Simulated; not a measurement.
TaAl:
```yaml
crystal:
  lattice:
    - [2.80712, 0.00000, 0.00000]
    - [0.00000, 2.80712, 0.00000]
    - [0.00000, 0.00000, 4.15543]
  atoms:
    - { symbol: Ta, position: [0.00000, 0.00000, 0.00000] }
    - { symbol: Al, position: [0.50000, 0.50000, 0.50000] }
```

Relaxed with PBEsol. Special points in fractions of this cell's reciprocal vectors: Γ (0.000, 0.000, 0.000); X (0.000, 0.500, 0.000); M (0.500, 0.500, 0.000); Z (0.000, 0.000, 0.500); R (0.000, 0.500, 0.500); A (0.500, 0.500, 0.500).

Problem. List the band energies nearest the Fermi level at these points for PBEsol in a plane-wave PAW code.

Solution. In eV from the Fermi level; about four levels below and three above (degenerate sets whole), none deeper than 8.9 eV; points with the same levels are listed once.

```csv
k,below,above
Γ,-3.81 -2.57 -0.83,2.87 2.87 5.37
X,-5.78 -4.75 -3.35 -1.71,1.76 3.75 4.70
M,-1.41 -1.41 -0.66 -0.66,4.80 5.38 7.85
Z,-7.89 -7.16 -2.40 -0.34,2.16 2.16 5.41
R,-6.19 -3.23 -3.17 -1.19,0.85 1.84 3.24
A,-4.47 -3.50 -3.50,1.05 2.26 2.47
```

Space group P4/mmm (L1₀ or tetragonal B2). The start of the workflow was typed in or built on a structure type; neither database checked (COD, Materials Project) lists it. Whether it is the stable phase at ambient conditions was not checked. The PBEsol relaxation kept the symmetry of its start; of distortions, only those at the zone centre were tested. The run is not spin-polarised. Scalar-relativistic: spin–orbit coupling is off unless named, which matters more the heavier the elements.

Potentials: the earlier of the program's two PAW sets. The files were generated under PBE; for other functionals the program regenerates the frozen cores, and for LDA and PBEsol the local potential too.
